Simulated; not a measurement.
# How far is this TiMnB₄ from the hull?

These are results of an electronic-structure code, DFT PBE, scalar-relativistic, plane waves, PAW, not measurements. All cells share a 420 eV cutoff and Γ-centred k meshes spaced at most about 0.3 Å⁻¹ (about 0.25 or finer for metals, 2π included). Spin is collinear in cells that carry moments; the others ran without spin or lost their moments.

Energies over the elements count from the elements' standard structures at the same level, with no fitted energy shifts.

These are static total energies at zero pressure. Another magnetic order may lie lower.

The competitors are the elements and 12 reference phases of this chemical system (from databases or known types, among them Mn2B, Mn3B4, MnB, MnB2, MnB4, Ti2B, Ti3B, Ti3B4), relaxed at the same level; other known phases may be missing.

The candidate was reached from: Mn between sheets of the MB2-sandwich type, stage 1.

```
CELL_PARAMETERS angstrom
3.02465 0.00000 0.00000
-1.51232 2.61942 0.00000
0.00000 0.00000 6.13395
ATOMIC_POSITIONS crystal
Ti 0.00000 0.00000 0.00000
Mn 0.00000 0.00000 0.50000
B 0.33333 0.66667 0.74155
B 0.66667 0.33333 0.74155
B 0.33333 0.66667 0.25845
B 0.66667 0.33333 0.25845
```

The lowest competing mixture at this composition:

```csv
phase,space group,source,share of atoms,ΔE_f (eV/atom)
MnB,Pnma (No. 62),COD,0.2222,-0.489
MnB4,Pnnm (No. 58),Materials Project,0.2778,-0.281
TiB2,P6/mmm (No. 191),COD,0.5000,-1.067
```

Question: What are the hull's energy here, the candidate's formation energy and its margin?

Answer: The hull lies at -0.720 eV/atom, the weighted sum of the last column. The candidate has -0.678 eV/atom, which is 42 meV/atom above it. The candidate matches no cell in the subsets of the Crystallography Open Database and the Materials Project at hand. Such a margin is small enough for a metastable phase. Whether it is a true minimum wasn't tested by phonons. It holds B–B nets (shortest 1.75 Å). It carries parallel moments up to 2.3 μB.
